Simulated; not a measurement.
LiNbO$_{2}$:
```
CELL_PARAMETERS angstrom
      2.89208     0.00000     0.00000
     -1.44604     2.50461     0.00000
      0.00000     0.00000    10.39264
ATOMIC_POSITIONS crystal
  Li 0.00000 0.00000 0.00000
  Li 0.00000 0.00000 0.50000
  Nb 0.33333 0.66667 0.75000
  Nb 0.66667 0.33333 0.25000
  O  0.33333 0.66667 0.12338
  O  0.66667 0.33333 0.87662
  O  0.66667 0.33333 0.62338
  O  0.33333 0.66667 0.37662
```

Relaxed with PBEsol. Special points in fractions of this cell's reciprocal vectors: Γ (0.000, 0.000, 0.000); M (0.500, 0.000, 0.000); K (0.333, 0.333, 0.000); A (0.000, 0.000, 0.500); L (0.500, 0.000, 0.500); H (0.333, 0.333, 0.500).

List the band energies nearest the valence-band maximum at these points for PBEsol in a plane-wave PAW code.

In eV from the valence-band maximum; about four levels below and three above (degenerate sets whole), none deeper than 8.9 eV; points with the same levels are listed once.

| k | below | above |
|---|---|---|
| Γ | -4.43 -4.43 -3.72 -0.44 0.00 | 1.66 1.66 1.75 1.75 |
| M | -4.47 -4.16 -1.30 -1.00 | 2.63 3.48 3.55 |
| K | -4.54 -4.54 -0.64 -0.60 | 2.13 2.13 4.08 4.08 |
| A | -4.47 -4.47 -4.47 -4.47 -0.17 -0.17 | 1.71 1.71 1.71 1.71 |
| L | -4.30 -4.30 -1.15 -1.15 | 2.97 2.97 3.60 3.60 |
| H | -4.90 -4.90 -0.62 -0.62 | 2.14 2.14 4.06 4.06 |

Space group P6_3/mmc. The workflow started from a Materials Project entry (that database holds measured and hypothetical structures alike); the Crystallography Open Database files this formula in space group No. 194, but the cells were not matched. Its standing as an ambient phase is unchecked. The PBEsol relaxation kept the symmetry of its start; whether a distortion lowers the energy is not shown. No spin polarisation was allowed. Spin–orbit coupling is left out wherever it is not named.

Potentials: the later of the program's two PAW sets.
